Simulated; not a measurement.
## A decomposition energy, worked out: Be3F2

The calculation used DFT PBE, scalar-relativistic, plane waves, PAW. All cells share a 420 eV cutoff and Γ-centred k meshes spaced at most about 0.3 Å⁻¹ (about 0.25 or finer for metals, 2π included). No spin polarisation.

The zero of energy is the elements' standard structures at the same level (F₂ as a molecule); no fitted shifts are applied.

All energies are static (0 K, no zero-point motion). Weakly bound directions are ill-defined at this level, which has no dispersion term (Be3F2 P-3m1).

A trial structure of Be3F2 (reached from: Mg2C3 type (C2/m), changed on relaxing; relaxed: space group P-3m1 (No. 164), a = 2.513 Å, c = 9.069 Å) has a formation energy of -1.410 eV/atom. At its composition the lowest mixture among the elements and 1 reference phase computed alike (others may be missing) consists of these:

| phase | source | ΔE_f (eV/atom) |
| --- | --- | --- |
| Be (solid) | element | 0.000 |
| BeF2 (P3_121) | Materials Project | -3.252 |

Q: Write the balanced decomposition and find its energy per atom, per formula unit and per mole of formula units.

A: Balancing Be and F gives Be3F2 → 2 Be + BeF2. The left side holds 5 atoms, and the products take 2/5 (Be) and 3/5 (BeF2) of them. The mixture therefore lies at 2/5 × (0.000) + 3/5 × (-3.252) = -1.951 eV/atom. The reaction energy is -1.951 − (-1.410) = -0.541 eV/atom. Times 5 atoms that is -2.705 eV per Be3F2, and times 96.485 it is -261 kJ per mole of Be3F2. Decomposition is downhill, so the trial structure is unstable against this mixture.
